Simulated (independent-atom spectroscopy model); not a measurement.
**Ti₃InC: electron backscattering and penetration**

Material: Ti₃InC, density 5.912 g/cm³ (from a DFT-relaxed cell). Monte Carlo simulation with 6000 electron tracks, free-atom Dirac elastic cross sections and the Joy-Luo stopping power; no straggling, secondaries or channelling.

Beam tilt 0° from the normal.

```
beam (keV)  backscatter coefficient  mean exit energy / beam energy  depth holding 99 % of tracks (nm)  median deposition depth (nm)  radius holding 90 % of exits (nm)
         2                     0.30                            0.68                                 43                            13                                 21
        10                     0.31                            0.69                                500                           160                                270
        30                     0.31                            0.69                               3000                           960                               1800
```

Run: 1.8 s of CPU time on 1 thread of Intel(R) Xeon(R) Processor @ 2.60GHz (shared host), peak memory 0.87 GiB.
